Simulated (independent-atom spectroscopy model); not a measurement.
Line intensities are computed for a thin foil, without absorption or detector efficiency. Only a fixed set of main lines is modelled (Kα, Kβ; from Sc Lℓ, Lη, Lα, Lβ1-4,6,15, Lγ1-3; from Gd Mα and Mβ, which are rough), and Siegbahn partners within 80 eV are merged at their weighted mean. Lines under 0.5 % are left out. Conditions: 100 keV beam, spectrum up to 10 keV.

Question: Which composition gives this spectrum?

```tsv
energy (keV)	relative intensity
1.582	1.3
1.806	33.7
1.872	14.5
1.943	2.0
2.050	100.0
2.127	46.5
8.266	2.7
9.362	5.6
9.443	49.7
9.975	0.54
```

In this model the signal per atom, relative to the largest, is 0.674 for the peak at 1.806, 1.00 for the peak at 2.050.

A. Sr₃Pt₂
B. SrPt₅
C. Sr₂Pt
D. SrPt₂

Answer: D. Assignments: 1.582 Sr Lℓ, 1.806 Sr Lα1,2, 1.872 Sr Lβ1, 1.943 Sr Lβ3,4, 2.050 Pt Mα1,2, 2.127 Pt Mβ, 8.266 Pt Lℓ, 9.362 Pt Lα2, 9.443 Pt Lα1, 9.975 Pt Lη. Intensity over signal per atom gives Sr 33.7/0.674 ≈ 50, Pt 100.0/1.00 ≈ 100, in the ratio 1 : 2.
